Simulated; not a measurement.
# Computed properties of W$_{2}$N

W2N:
```
W2N
1.0
    2.79757     0.00000     0.00000
   -1.39878     2.42276     0.00000
    0.00000     0.00000     5.31873
N W
1 2
Direct
  0.00000   0.00000   0.00000
  0.33333   0.66667   0.26892
  0.66667   0.33333   0.73108
```

Space group P-3m1 (No. 164), anti-CdI2 type; conventional cell a = b = 2.7976 Å, c = 5.3187 Å, α = β = 90.00°, γ = 120.00°.

Method: PBEsol (plane waves, PAW). Structure relaxed to zero pressure with the same functional. Other levels are named where they apply.

Cell and energy:

```
Property                                                       Result
-----------------------------------------------------  --------------
Volume per atom                                              12.02 Å³
Density                                                   17.58 g/cm³
Formation energy from the elements (no fitted shifts)  -0.041 eV/atom
```

Electronic structure:

```
Item                                                                        Result
------------------------------------  --------------------------------------------
Electronic character                                             metallic (no gap)
Density of states at the Fermi level  0.68 states/eV per atom (mean over ±0.08 eV)
Gap with spin–orbit coupling                                       none (metallic)
```

Mechanics:

```
Item                                 Result
----------------------------------  -------
Bulk modulus (Birch–Murnaghan fit)  353 GPa
Pressure derivative B′                  4.5
```

Phonons:

```
Quantity                                        Value
-----------------------------  ----------------------
Highest zone-centre frequency               589 cm^-1
Zone-centre stability          no imaginary mode at Γ
```

A made-up cell: these elements were put on the sites of a structure type; neither database checked (COD, Materials Project) lists it. Its standing as an ambient phase is unchecked. The PBEsol relaxation kept the symmetry of its start. No spin polarisation was allowed. With an odd number of electrons in the cell and no spin polarisation, the count alone makes it a metal. As this level gives no gap, phonon frequencies hold no LO–TO term and depend on the k-mesh and smearing (Fermi–Dirac, 0.1 eV here). On the denser mesh and wider smearing of the elastic run this cell carries a stress of 0.7 GPa. The references are the lowest solids computed at this level, not always the standard phases (solids in place of the gases). Scalar-relativistic: spin–orbit coupling is off unless named, which matters more the heavier the elements.

Potentials: the later of the program's two PAW sets.
